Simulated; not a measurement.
Monolayer W$_{2}$CS$_{2}$ (M2XT2 MXene (fcc sites)-type, P-3m1 in the vacuum cell, 5 atoms) under equal strain ε along x and y, atoms relaxed, the unnamed program at the PBE level (PAW). Strained cells keep size and symmetry, so buckling is not allowed; words on stability below refer to the unstrained layer.

```json
[
 {"ε (%)": "-4", "tension xx (N/m)": "-10.39"},
 {"ε (%)": "-2", "tension xx (N/m)": "-4.87"},
 {"ε (%)": "0", "tension xx (N/m)": "0.00"},
 {"ε (%)": "2", "tension xx (N/m)": "4.10"},
 {"ε (%)": "4", "tension xx (N/m)": "?"}
]
```

Question: Fit the shown tensions and predict the withheld one.

Answer: A parabola gives σ = -0.02 + 223.9ε + (-888)ε² N/m, whose slope estimates C11 + C12. At ε = 0.04 that is 7.52 N/m. The run itself gave 7.59 N/m.

The layer was typed in or built on a layer type; whether it exists free-standing was not checked. The PBE relaxation kept the symmetry of its start; whether a distortion lowers the energy is not shown. No spin polarisation was allowed. Scalar-relativistic: spin–orbit coupling is off unless named, which matters more the heavier the elements.

Potentials: the later of the program's two PAW sets.
